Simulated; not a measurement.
Crystals of one structure type (anti-fluorite) and one family of elements, relaxed and computed with plane-wave PAW PBEsol.

```
crystal  gap (eV)  electron conductivity mass (mₑ)
-------  --------  -------------------------------
Cs2Se        1.85                             0.32
K2O          1.87                                ?
Rb2Te        1.90                             0.29
Na2O         1.97                             0.32
Li2Te        2.35                             0.35
Li2Se        2.82                             0.37
Li2S         3.20                             0.39
```

**Question.** Fit a straight line to ln m* against ln E_g and predict the withheld value.

**Answer.** Least squares on the 6 shown rows: ln m* = 0.45 × ln E_g + (-1.458), with a scatter of 3 %. For K2O this gives 0.31. The run itself gave 0.39, outside the scatter: the line misses something about this case.

Standing as an ambient phase not checked: Cs2Se, anti-fluorite; Rb2Te, anti-fluorite. All cells were relaxed under the symmetry of their starts (and spin orders); stability against distortions was not tested throughout. Scalar-relativistic: spin–orbit coupling is off unless named, which matters more the heavier the elements.

Potentials: the later of the program's two PAW sets.
